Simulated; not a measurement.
SnGe:
Space group Pm-3m (No. 221); a = b = c = 3.532 Å, α = β = γ = 90.00°

| atom | site | symmetry | x | y | z |
|---|---|---|---|---|---|
| Sn | 1a | m-3m | 0.0000 | 0.0000 | 0.0000 |
| Ge | 1b | m-3m | 0.5000 | 0.5000 | 0.5000 |

Relaxed with PBEsol.

Question: Decompose the optical modes at the zone centre into irreducible representations, and say which are infrared and Raman allowed.

Answer: Point group m-3m: Γ_opt = T1u. Infrared: T1u. Raman: none.

Question: Assign frequencies (DFPT, the unnamed program at the PBEsol level (PAW)).

Answer: T1u 99 cm⁻¹.

The cell is a constructed one: a structure type filled with these elements; neither database checked (COD, Materials Project) lists it. Its standing as an ambient phase is unchecked. The cell was relaxed with PBEsol under the symmetry of its start. At this level the phase is mechanically unstable. As this level gives no gap, phonon frequencies hold no LO–TO term and depend on the k-mesh and smearing (Fermi–Dirac, 0.1 eV here). Spin–orbit coupling is left out wherever it is not named.

Potentials: the earlier of the program's two PAW sets. The files were generated under PBE; for other functionals the program regenerates the frozen cores, and for LDA and PBEsol the local potential too.
